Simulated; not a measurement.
MgTe:
```cif
data_Mg2Te2
_chemical_formula_sum 'Mg2 Te2'
_space_group_name_H-M_alt 'P63/mmc'
_space_group_IT_number 194
_space_group_name_Hall '-P 6c 2c'
_cell_length_a 4.23232
_cell_length_b 4.23232
_cell_length_c 6.88185
_cell_angle_alpha 90.000
_cell_angle_beta 90.000
_cell_angle_gamma 120.000
loop_
_atom_site_label
_atom_site_type_symbol
_atom_site_symmetry_multiplicity
_atom_site_Wyckoff_symbol
_atom_site_fract_x
_atom_site_fract_y
_atom_site_fract_z
_atom_site_occupancy
Mg1 Mg 2 a 0.00000 0.00000 0.00000 1
Te1 Te 2 c 0.33333 0.66667 0.25000 1
```

Relaxed with PBE.

Problem. Which orbitals make up the states near the band edges in PBE (plane waves, PAW)?

Solution. Top 1 eV of the valence band: Te 5p 95 %. Bottom 1 eV of the conduction band: Mg 3s 77 %, Te 5p 12 %, outside the projected shells 10 %. Projections are on Löwdin-orthogonalised atomic valence shells; empty p or d shells of many metals are not among them.

Problem. Tabulate the density of states.

Solution. States/eV per cell of 4 atoms, in 0.25 eV bins, energy from the valence-band maximum.

| E (eV) | total | Te 5p | Mg 3s | Te 5s |
|---|---|---|---|---|
| -7.85 | 0.00 | 0.00 | 0.00 | 0.00 |
| -7.60 | 0.00 | 0.00 | 0.00 | 0.00 |
| -7.35 | 0.00 | 0.00 | 0.00 | 0.00 |
| -7.10 | 0.00 | 0.00 | 0.00 | 0.00 |
| -6.85 | 0.00 | 0.00 | 0.00 | 0.00 |
| -6.60 | 0.00 | 0.00 | 0.00 | 0.00 |
| -6.35 | 0.00 | 0.00 | 0.00 | 0.00 |
| -6.10 | 0.00 | 0.00 | 0.00 | 0.00 |
| -5.85 | 0.00 | 0.00 | 0.00 | 0.00 |
| -5.60 | 0.00 | 0.00 | 0.00 | 0.00 |
| -5.35 | 0.00 | 0.00 | 0.00 | 0.00 |
| -5.10 | 0.00 | 0.00 | 0.00 | 0.00 |
| -4.85 | 0.00 | 0.00 | 0.00 | 0.00 |
| -4.60 | 0.85 | 0.59 | 0.24 | 0.02 |
| -4.35 | 2.73 | 1.91 | 0.73 | 0.07 |
| -4.10 | 2.99 | 2.20 | 0.66 | 0.09 |
| -3.85 | 2.82 | 2.15 | 0.53 | 0.10 |
| -3.60 | 2.46 | 1.91 | 0.39 | 0.11 |
| -3.35 | 1.85 | 1.47 | 0.24 | 0.09 |
| -3.10 | 1.44 | 1.18 | 0.15 | 0.07 |
| -2.85 | 2.74 | 2.44 | 0.15 | 0.06 |
| -2.60 | 2.15 | 1.90 | 0.11 | 0.05 |
| -2.35 | 2.28 | 2.04 | 0.09 | 0.05 |
| -2.10 | 2.38 | 2.16 | 0.07 | 0.04 |
| -1.85 | 2.97 | 2.73 | 0.08 | 0.03 |
| -1.60 | 3.41 | 3.12 | 0.11 | 0.03 |
| -1.35 | 3.19 | 2.94 | 0.09 | 0.02 |
| -1.10 | 3.90 | 3.64 | 0.08 | 0.02 |
| -0.85 | 4.85 | 4.60 | 0.07 | 0.01 |
| -0.60 | 3.04 | 2.91 | 0.02 | 0.01 |
| -0.35 | 1.59 | 1.54 | 0.00 | 0.00 |
| -0.10 | 0.37 | 0.36 | 0.00 | 0.00 |
| 0.15 | 0.00 | 0.00 | 0.00 | 0.00 |
| 0.40 | 0.00 | 0.00 | 0.00 | 0.00 |
| 0.65 | 0.00 | 0.00 | 0.00 | 0.00 |
| 0.90 | 0.01 | 0.00 | 0.01 | 0.00 |
| 1.15 | 0.11 | 0.01 | 0.09 | 0.00 |
| 1.40 | 0.21 | 0.02 | 0.17 | 0.00 |
| 1.65 | 0.41 | 0.06 | 0.31 | 0.00 |
| 1.90 | 1.16 | 0.20 | 0.78 | 0.02 |
| 2.15 | 1.35 | 0.24 | 0.83 | 0.03 |
| 2.40 | 1.37 | 0.25 | 0.75 | 0.04 |
| 2.65 | 1.75 | 0.34 | 0.83 | 0.06 |
| 2.90 | 2.16 | 0.43 | 0.91 | 0.11 |
| 3.15 | 2.71 | 0.53 | 1.05 | 0.15 |
| 3.40 | 2.04 | 0.35 | 0.66 | 0.07 |
| 3.65 | 1.81 | 0.26 | 0.45 | 0.04 |
| 3.90 | 2.45 | 0.16 | 0.25 | 0.02 |
| 4.15 | 2.66 | 0.16 | 0.24 | 0.02 |
| 4.40 | 2.64 | 0.18 | 0.23 | 0.02 |
| 4.65 | 4.04 | 0.22 | 0.25 | 0.02 |
| 4.90 | 3.75 | 0.21 | 0.24 | 0.02 |
| 5.15 | 2.10 | 0.11 | 0.13 | 0.01 |
| 5.40 | 3.37 | 0.13 | 0.13 | 0.01 |
| 5.65 | 3.72 | 0.15 | 0.15 | 0.02 |

Space group P6_3/mmc (NiAs type). A made-up cell: these elements were put on the sites of a structure type; the Crystallography Open Database copy checked does not list it. COD files the formula under space group No. 186, so this cell is another polymorph or a model. Its standing as an ambient phase is unchecked. Symmetry was held in the PBE relaxation; its stability against distortions is not shown here. Spin–orbit coupling is left out wherever it is not named.

Potentials: the later of the program's two PAW sets.
